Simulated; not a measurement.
GdGa₂:
```xyz
6
Lattice="4.1871 0.0000 0.0000 0.0000 4.1932 0.0000 0.0000 0.0000 7.2720" Properties=species:S:1:pos:R:3 pbc="T T T"
Gd     0.0000     0.0000     0.0000
Ga     2.0936     2.0966     6.0593
Ga     2.0936     2.0966     1.2127
Gd     0.0000     2.0966     3.6360
Ga     2.0936     0.0000     2.4233
Ga     2.0936     0.0000     4.8487
```
The run started spin-polarised and ended antiferromagnetic, with the two Gd moments of the cell antiparallel.

Relaxed with r²SCAN. Special points in fractions of this cell's reciprocal vectors: Γ (0.000, 0.000, 0.000); X (0.500, 0.000, 0.000); S (0.500, 0.500, 0.000); Y (0.000, 0.500, 0.000); Z (0.000, 0.000, 0.500); U (0.500, 0.000, 0.500); R (0.500, 0.500, 0.500); T (0.000, 0.500, 0.500).

Question: List the band energies nearest the Fermi level at these points for the unnamed program at the r²SCAN level (PAW).

Answer: In eV from the Fermi level; about four levels below and three above (degenerate sets whole), none deeper than 8.9 eV; points with the same levels are listed once.

```
k                      below           above
---  -----------------------  --------------
Γ ↑  -0.78 -0.63 -0.24 -0.08  1.03 1.53 1.53
X ↑  -4.55 -2.30 -1.77 -1.30  0.54 0.54 0.93
S ↑  -2.03 -1.98 -0.94 -0.83  1.58 1.61 1.64
Y ↑  -3.55 -3.30 -0.69 -0.20  0.80 0.91 1.31
Z ↑  -0.98 -0.74 -0.44 -0.40  0.21 1.23 1.56
U ↑  -3.09 -1.63 -1.30 -0.25  0.57 1.28 1.62
R ↑  -1.84 -1.67 -1.39 -1.19  1.46 1.51 1.67
T ↑  -0.90 -0.89 -0.66 -0.56  1.48 1.59 1.61
```

Space group P6/mmm. The first step of the workflow began from a Materials Project structure, measured or hypothetical; the Crystallography Open Database files this formula in space group No. 191, but the cells were not matched. Whether it is the stable phase at ambient conditions was not checked. The r²SCAN relaxation kept the symmetry of its start, as lowered by the spin order; whether a distortion lowers the energy is not shown. Magnetic state: antiferromagnetic, chosen from 4 collinear starts compared on coarse meshes (ties went to the first, and starts can fall back to one state), not a proven ground state. Caveat: open 4f shells can settle in a state that is not the lowest. Other orbital occupations within this spin state were not tried. No Hubbard U is applied. Point labels and valley counts follow the cell and symmetry of the run, lower than the named group. Spin–orbit coupling is left out wherever it is not named.

Potentials: the later of the program's two PAW sets.
